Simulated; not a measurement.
Ba$_{2}$ZnN$_{2}$ (space group I4/mmm)

```
Ba2ZnN2
1.0
   -2.08711     2.08711     6.45391
    2.08711    -2.08711     6.45391
    2.08711     2.08711    -6.45391
Ba Zn N
2 1 2
Direct
  0.65560   0.65560   0.00000
  0.34440   0.34440   0.00000
  0.00000   0.00000   0.00000
  0.85913   0.85913   0.00000
  0.14087   0.14087   0.00000
```

The slice is a (100) plane (indices of the conventional cell) through the point (0.000, 0.000, 0.000) (fractional), spanned by u = [101] and v = [110] in vectors of this cell: u (4.17 Å) and v (12.91 Å, at 90° to u). It covers one period; positions are fractions (u, v).

All values below come from r2SCAN (plane waves to 500 eV, PAW, scalar-relativistic). k mesh 11×11×11. Inside the PAW spheres the values are not all-electron values, and peaks at nuclei hang on which shells count as valence. Ba2ZnN2 was relaxed with its symmetry unable to fall.

Task: Sketch the electrostatic potential energy of an electron, from the cell's mean on this plane as a map.

Result: 
```
|xx=#%#=x|
|x=@%%%@=|
|xx@%#%@x|
|xx@%#%@x|
|+#%#*#%#|
|  =***= |
|x  +*+  |
|xx =#= x|
|xx +#+ x|
|   *%*  |
|.:+#%#+:|
|==*#%#*=|
|.:+#%#+:|
|   *%*  |
|xx +#+ x|
|xx =#= x|
|x  +*+  |
|  =***= |
|+#%#*#%#|
|xx@%#%@x|
|xx@%#%@x|
|x=@%%%@=|
|xx=#%#=x|
|xx.#%#.x|
```
Scale: ten equal steps from 0.00 (start of ' ') to 8.55 (end of '@'), in the order ' .:-=+*#%@'. Values: electrostatic potential energy of an electron, from the cell's mean, in eV. The map has 8 points along u (one character each, u = 0 at the left) and 24 along v (v = 0 in the bottom row). Points within 0.8 Å of a nucleus are blanked (x), as the pseudised field means little there. Values under 0 eV are set to 0. The zero, the cell's mean, hangs on the PAW cores.
